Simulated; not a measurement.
A starting guess for Ti3C2O2:

```
CELL_PARAMETERS angstrom
      3.05000     0.00000     0.00000
     -1.52500     2.64138     0.00000
      0.00000     0.00000     9.60000
ATOMIC_POSITIONS crystal
  O  0.00000 0.00000 0.65000
  Ti 0.33333 0.66667 0.75521
  C  0.66667 0.33333 0.86979
  Ti 0.00000 0.00000 0.00000
  C  0.33333 0.66667 0.13021
  Ti 0.66667 0.33333 0.24479
  O  0.00000 0.00000 0.35000
```
Starting moments (μB, in the order of the atoms O Ti C Ti C Ti O): 0.0 1.0 0.0 1.0 0.0 1.0 0.0.

Question: What pressure and largest force component does r²SCAN+D4 (plane waves, PAW) find here?

Answer: 3.5 GPa and 4.77 eV/Å.

Question: Cell and atoms are relaxed under the start's symmetry. What changes?

Answer: The volume grows by 2.1 % and the energy changes by -129 meV/atom; space group P-3m1. Structure at the end of this first relaxation, on a coarse k-mesh:
```
CELL_PARAMETERS angstrom
      3.02362     0.00000     0.00000
     -1.51181     2.61853     0.00000
      0.00000     0.00000     9.97079
ATOMIC_POSITIONS crystal
  O  0.00000 0.00000 0.65373
  Ti 0.33333 0.66667 0.74298
  C  0.66667 0.33333 0.87451
  Ti 0.00000 0.00000 0.00000
  C  0.33333 0.66667 0.12549
  Ti 0.66667 0.33333 0.25702
  O  0.00000 0.00000 0.34627
```

The start of the workflow was typed in or built on a structure type; neither database checked (COD, Materials Project) lists it. Its standing as an ambient phase is unchecked. Symmetry was held in the r²SCAN+D4 relaxation; whether a distortion lowers the energy is not shown. The workflow began spin-polarised and lost its moments.

Potentials: the later of the program's two PAW sets.
